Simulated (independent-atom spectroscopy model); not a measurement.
KEuMo₂O₈: ion backscattering

Material: KEuMo₂O₈, density 4.597 g/cm³ (from a DFT-relaxed cell). Simulated ion backscattering from a thin film (Rutherford cross sections with L'Ecuyer screening, mean atomic weights, no energy loss or resonances); ideal resolution, and atoms about as light as the ion give no peak.

Conditions: 2 MeV ⁴He ions, scattering angle 170°.

```tsv
energy (keV)	assignment	relative intensity	kinematic factor	cross section (b/sr)
725	O	11.5	0.3625	0.0741
1330	K	9.0	0.6651	0.464
1695	Mo	89.2	0.8473	2.30
1801	Eu	100.0	0.9007	5.15
```
